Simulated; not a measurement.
CsCaCl3:
```yaml
crystal:
  lattice:
    - [-3.82432, 3.82432, 5.41000]
    - [3.82432, -3.82432, 5.41000]
    - [3.82432, 3.82432, -5.41000]
  atoms:
    - { symbol: Cs, position: [0.75000, 0.25000, 0.50000] }
    - { symbol: Cs, position: [0.25000, 0.75000, 0.50000] }
    - { symbol: Ca, position: [0.00000, 0.00000, 0.00000] }
    - { symbol: Ca, position: [0.50000, 0.50000, 0.00000] }
    - { symbol: Cl, position: [0.74372, 0.24372, 0.98744] }
    - { symbol: Cl, position: [0.25628, 0.75628, 0.01256] }
    - { symbol: Cl, position: [0.24372, 0.25628, 0.50000] }
    - { symbol: Cl, position: [0.75628, 0.74372, 0.50000] }
    - { symbol: Cl, position: [0.25000, 0.25000, 0.00000] }
    - { symbol: Cl, position: [0.75000, 0.75000, 0.00000] }
```

Relaxed with r²SCAN.

Question: Give the Bader charges and basin volumes of the independent atoms, r²SCAN (plane waves, PAW).

Answer: 

```tsv
atom	Bader charge (e)	Bader volume (Å³)
Cs1	+0.89	39.9
Ca3	+1.60	12.8
Cl5	-0.83	35.0
Cl9	-0.83	35.0
```

Space group I4/mcm (nearly cubic perovskite). The first step of the workflow began from a Materials Project structure, measured or hypothetical; the Crystallography Open Database copy checked does not list it. Its standing as an ambient phase is unchecked. The cell lies within 0.15 Å of space group Pm-3m (cubic perovskite), so the lower symmetry may be a remainder of the relaxation. The r²SCAN relaxation kept the symmetry of its start; whether a distortion lowers the energy is not shown. Spin–orbit coupling is left out wherever it is not named.

Potentials: the later of the program's two PAW sets.
